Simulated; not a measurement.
BeSO4 in space group I-4 (No. 82; S on 2a, Be on 2c, O on 8g), the unnamed program at the PBE level (PAW). The conduction-band minimum lies at Γ, with 1 equivalent valley. Second derivatives d²E/dk² of the lowest band at one valley (eV·Å²), along Cartesian directions:

| direction | d²E/dk² |
|---|---|
| [100] | 12.32 |
| [010] | 12.32 |
| [001] | 12.25 |
| [110] | 12.32 |
| [101] | 12.29 |
| [011] | 12.29 |

Question: Find the principal effective masses, the density-of-states mass and the conductivity mass.

Answer: Off-diagonal terms follow from H_xy = H[110] − (H_xx + H_yy)/2, and m*/mₑ = 7.620 eV·Å² over each eigenvalue: 0.62, 0.62, 0.62. One valley's DOS mass (m₁m₂m₃)^(1/3) = 0.62, conductivity mass 3/(Σ 1/mᵢ) = 0.62 mₑ.

Question: What effective density of states Nc follows at 300 K for parabolic valleys?

Answer: Nc = 2.509e19 × 1 × (0.62)^(3/2) ≈ 1.2e19 cm⁻³.

The workflow started from an entry of the Crystallography Open Database (COD). Whether it is the stable phase at ambient conditions was not checked. The cell was relaxed with PBE under the symmetry of its start; its stability against distortions is not shown here.

Potentials: the later of the program's two PAW sets.

Edges and masses are those of Kohn–Sham bands, whose gap is no quasiparticle gap.
